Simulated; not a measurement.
**BaAs2, a known structure type with other elements, at an estimated volume**

```
CELL_PARAMETERS angstrom
2.29170 3.96933 0.00000
-2.29170 3.96933 0.00000
0.00000 0.00000 4.45925
ATOMIC_POSITIONS crystal
As 0.33330 0.33340 0.50000
As 0.66660 0.66670 0.50000
Ba 0.00000 0.00000 0.00000
```

The numbers come from plane-wave PAW DFT: r2SCAN, no spin polarisation, 500 eV, 9×9×8 Γ-centred k points, fermi-dirac occupations (width 0.0135 eV). Nothing was relaxed.

Q: How is the charge shared?

A: Bader charges in e: Ba +1.29, As -0.64. In the mean Ba gives up most and As takes most.

Q: What does the stress say?

A: The pressure is 2.7 GPa (compression positive), so with the atoms held at these fractions the cell would first expand. The principal stresses 2.0, 2.0, 4.1 GPa differ, so its shape would change too.

Q: Is it stable against the elements?

A: -0.86 eV an atom against the elements' usual phases (free molecules for gases, crystals otherwise, with no correction for O₂ or N₂), so it is bound against them; other compounds may still compete. Relaxing would lower it.

Q: Metal or insulator?

A: It is a metal, with about 1.1 states/eV a cell as the mean within 0.25 eV of the Fermi level.

Q: Describe some of the short contacts.

A: As–As at 2.65 Å: least valence density 0.36 e/Å³ and ELF 0.49 there. Ba–As at 3.46 Å: least valence density 0.10 e/Å³ and ELF 0.10 there. Both are smooth PAW fields, read partly inside the augmentation spheres.

Origin: a known structure type with other elements, at an estimated volume, so it need not be a known compound.

Timing: the run behind this (3 atoms in its input) took 33 s (wall time) on one thread (processor not recorded). The program was a development build.
